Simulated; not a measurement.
Molecular dynamics on a 2×2×1 supercell (16 atoms) of AgYS2 (ordering on rocksalt), relaxed with r2SCAN. Forces come from PBE: a Nosé-Hoover thermostat at fixed volume, 100 K, steps of 1.5 fs. Computed, non-magnetic; the trajectory is short and the cell small, so nothing here is a converged average. The structure comes from a prototype and may be hypothetical.

```yaml
crystal:
  lattice:
    - [7.8779264257, 0.0, 0.0]
    - [0.0, 7.8779264257, 0.0]
    - [0.0, 0.0, 5.4340929071]
  atoms:
    - { symbol: Ag, position: [0.0, 0.0, 0.0] }
    - { symbol: S, position: [0.0, 0.0, 0.5] }
    - { symbol: "Y", position: [0.25, 0.25, 0.5] }
    - { symbol: S, position: [0.25, 0.25, 0.0] }
    - { symbol: Ag, position: [0.0, 0.5, 0.0] }
    - { symbol: S, position: [0.0, 0.5, 0.5] }
    - { symbol: "Y", position: [0.25, 0.75, 0.5] }
    - { symbol: S, position: [0.25, 0.75, 0.0] }
    - { symbol: Ag, position: [0.5, 0.0, 0.0] }
    - { symbol: S, position: [0.5, 0.0, 0.5] }
    - { symbol: "Y", position: [0.75, 0.25, 0.5] }
    - { symbol: S, position: [0.75, 0.25, 0.0] }
    - { symbol: Ag, position: [0.5, 0.5, 0.0] }
    - { symbol: S, position: [0.5, 0.5, 0.5] }
    - { symbol: "Y", position: [0.75, 0.75, 0.5] }
    - { symbol: S, position: [0.75, 0.75, 0.0] }
kpoints:
  mp_grid: { grid: [2, 2, 2] }
hamiltonian:
  xc: pbe
scf:
  occupations: { method: fermi_dirac, width: 0.02 }
md:
  ensemble: nvt_nose_hoover
  temperature: 100
  timestep: 1.5
  n_steps: 30
  initial_velocities: maxwell_boltzmann
  seed: 3403
```

Command: `dft run input.yaml --threads 4 --pin off --max-ram 3686MiB --backend cpu --events-out ev --progress --plain --runs-dir out`. Wall time 72 s on 4 threads of Arm Neoverse V2, with other jobs on the host, load about 0.9 per core; peak host memory 1.2 GiB.

```tsv
step	t (fs)	T (K)	free energy F from step 0 (meV/atom)	kinetic energy (meV/atom)	largest force (eV/Å)
0	0	100	0.0	12.1	0.00
1	1.5	100	0.0	12.1	0.04
2	3	99	0.1	12.0	0.07
3	4.5	98	0.3	11.9	0.11
4	6	96	0.4	11.7	0.14
5	7.5	94	0.7	11.4	0.18
6	9	92	1.0	11.2	0.21
7	10.5	89	1.3	10.8	0.24
8	12	86	1.7	10.5	0.27
9	13.5	83	2.0	10.1	0.30
10	15	80	2.5	9.7	0.33
11	16.5	76	2.9	9.3	0.36
12	18	73	3.3	8.8	0.38
13	19.5	69	3.8	8.4	0.41
14	21	66	4.2	8.0	0.43
15	22.5	62	4.6	7.6	0.44
16	24	59	5.0	7.2	0.46
17	25.5	56	5.4	6.8	0.47
18	27	53	5.7	6.5	0.48
19	28.5	51	6.0	6.2	0.49
20	30	49	6.3	5.9	0.50
21	31.5	47	6.5	5.7	0.50
22	33	46	6.7	5.5	0.50
23	34.5	45	6.8	5.4	0.50
24	36	44	6.9	5.3	0.49
25	37.5	44	7.0	5.3	0.49
26	39	44	6.9	5.4	0.49
27	40.5	45	6.9	5.4	0.49
28	42	46	6.8	5.6	0.49
29	43.5	47	6.6	5.7	0.48
30	45	49	6.4	6.0	0.48
```

The temperature starts at 100 K, is lowest at step 25 (44 K, 37.5 fs) and ends at 49 K. The thermostat hasn't had time to restore it. The atoms start on their lattice sites with kinetic energy alone, so much of it first passes into potential energy. By the last step the atoms have moved 0.07 Å in the root mean square, the drift of the whole cell taken out, 0.10 Å at most.

Positions (Å) and forces (eV/Å) at step 30:
```
Ag   0.043   0.022  -0.056    -0.006  -0.064   0.162
S   -0.029   0.027   2.755     0.056  -0.312  -0.258
Y    1.915   1.932   2.696     0.265   0.169   0.142
S    2.011   1.883   0.032     0.080   0.239  -0.172
Ag  -0.008   3.993   0.006    -0.028  -0.016  -0.101
S   -0.009   3.906   2.679     0.075   0.186   0.182
Y    1.957   5.895   2.756     0.171   0.147   0.016
S    1.948   5.896   0.025    -0.137  -0.088   0.071
Ag   3.950  -0.016  -0.065     0.007   0.025   0.271
S    3.914   0.007   2.789     0.111  -0.082  -0.456
Y    5.901   2.010   2.801    -0.406  -0.127  -0.149
S    5.951   1.925   0.012     0.036   0.150   0.314
Ag   3.939   3.918  -0.028     0.014  -0.063   0.122
S    3.938   3.977   2.757    -0.064  -0.271  -0.197
Y    5.957   5.896   2.721    -0.262   0.177  -0.017
S    5.828   5.941   0.005     0.089  -0.069   0.069
```
